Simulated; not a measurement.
**Pd: one structure**

Space group Pm-3m (No. 221); a = b = c = 2.6141 Å, α = β = γ = 90.00°

```tsv
atom	site	symmetry	x	y	z
Pd	1a	m-3m	0.0000	0.0000	0.0000
```

### Question
Which lines does a powder of this crystal give with neutron radiation (λ = 1.5401 Å)?

### Answer
Simulated powder pattern, neutron, λ = 1.5401 Å (kinematic, ideal powder, no thermal factors, coherent scattering alone; the 30 strongest lines at most, above 1 %, up to 2θ = 90°):

| 2θ (°) | d (Å) | I/Imax (%) | hkl |
|---|---|---|---|
| 34.26 | 2.614 | 95 | (100) |
| 49.24 | 1.848 | 100 | (110) |
| 61.36 | 1.509 | 47 | (111) |
| 72.19 | 1.307 | 28 | (200) |
| 82.40 | 1.169 | 97 | (210) |

Cell and atoms are relaxed ones (PBE, not spin-polarised, no dispersion term). The cell is a decorated prototype, which may or may not be a known phase. By spglib and pymatgen, symprec 0.01 Å.
